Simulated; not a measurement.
TbCl: balancing the decomposition

Method: DFT PBE, scalar-relativistic, plane waves, PAW, and for the lanthanide a 4f-in-core norm-conserving potential. Settings: cutoff 690 eV, Γ-centred meshes spaced at most about 0.3 Å⁻¹, and about 0.25 Å⁻¹ or finer for metals (2π included), Gaussian smearing. No spin polarisation.

Formation energies are uncorrected and refer to the elements' standard structures at the same level (Cl₂ as a molecule).

These are static total energies at zero pressure.

A trial structure of TbCl (reached from: random cell; relaxed: space group P4/mmm (No. 123), a = 3.579 Å, c = 5.251 Å) has a formation energy of -1.037 eV/atom. At its composition the lowest mixture among the elements and 2 reference phases computed alike (others may be missing) consists of these:

| phase | source | ΔE_f (eV/atom) |
| --- | --- | --- |
| Tb (solid) | element | 0.000 |
| Tb2Cl3 (C2/m) | Materials Project | -1.875 |

Q: Write the balanced decomposition and find its energy per atom, per formula unit and per mole of formula units.

A: Balancing Tb and Cl gives 3 TbCl → Tb + Tb2Cl3. The left side holds 6 atoms, and the products take 1/6 (Tb) and 5/6 (Tb2Cl3) of them. The mixture therefore lies at 1/6 × (0.000) + 5/6 × (-1.875) = -1.563 eV/atom. The reaction energy is -1.563 − (-1.037) = -0.526 eV/atom. Times 2 atoms that is -1.052 eV per TbCl, and times 96.485 it is -102 kJ per mole of TbCl. Decomposition is downhill, so the trial structure is unstable against this mixture.

The lanthanide is trivalent by construction, without f bands, f moments or other valences. The reference runs of the other elements, and any phases without the lanthanide, used 420 eV, which shifts energies against them by under 10 meV/atom. The lanthanide's reference is the lowest of its hcp, dhcp and fcc cells.
